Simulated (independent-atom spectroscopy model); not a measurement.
Calculated: specular X-ray reflectivity by Parratt recursion with Névot-Croce roughness and Henke factors; no beam divergence or background; θ is the grazing angle of incidence, not 2θ. Photon energy 6930.3 eV (λ = 1.7890 Å).

Question: A film of La₂O₃ lies on InP (density 4.81 g/cm³, roughness 0.36 nm). What thickness, density and surface roughness give this curve?

(θ (°), log₁₀ R): (0.090, -0.04), (0.130, -0.06), (0.170, -0.08), (0.210, -0.11), (0.250, -0.14), (0.290, -0.19), (0.330, -0.27), (0.370, -0.44), (0.410, -0.78), (0.450, -1.05), (0.490, -1.27), (0.530, -1.57), (0.570, -1.67), (0.610, -1.77), (0.650, -2.00), (0.690, -2.17), (0.730, -2.17), (0.770, -2.26), (0.810, -2.48), (0.850, -2.61), (0.890, -2.57), (0.930, -2.62), (0.970, -2.81), (1.010, -2.97), (1.050, -2.92), (1.090, -2.92), (1.130, -3.07), (1.170, -3.26), (1.210, -3.25), (1.250, -3.19), (1.290, -3.28), (1.330, -3.48), (1.370, -3.54), (1.410, -3.46), (1.450, -3.47), (1.490, -3.64), (1.530, -3.79), (1.570, -3.73), (1.610, -3.68), (1.650, -3.78)

Answer: The curve was made with thickness 27.9 nm, density 6.28 g/cm³ and roughness 0.24 nm. In a fit the fringe spacing fixes the thickness, the fringe contrast, and the critical angle where the film's is the higher one, the density, and the decay at high angle the roughness. Three successive clear minima on this grid, from 1.17° to 1.53°, give λ/(2Δsin θ) ≈ 28 nm without a refraction correction.
